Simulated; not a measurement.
Question: BaTiO₃ in space group R3m (No. 160; Ba on 3a, Ti on 3a, O on 9b) is relaxed with LDA in a plane-wave PAW code. What lattice parameters of the conventional cell result?

Answer: a = 5.576 Å, c = 6.842 Å.

Question: Give the free coordinates with the occupied sites.

Answer: In one choice of origin and axes:

```tsv
atom	site	symmetry	x	y	z
Ba	3a	3m	0.0000	0.0000	0.9989
Ti	3a	3m	0.0000	0.0000	0.5075
O	9b	.m	0.1680	0.3361	0.3215
```

Question: Is it a metal or does it have a gap at this level?

Answer: A gap of 2.15 eV, indirect.

This is a known low-temperature phase of the composition, computed here at zero pressure and temperature. The cell was relaxed with LDA under the symmetry of its start; whether a distortion lowers the energy is not shown. The run is not spin-polarised. Scalar-relativistic: spin–orbit coupling is off unless named, which matters more the heavier the elements.

Potentials: the earlier of the program's two PAW sets. The files were generated under PBE; for other functionals the program regenerates the frozen cores, and for LDA and PBEsol the local potential too.
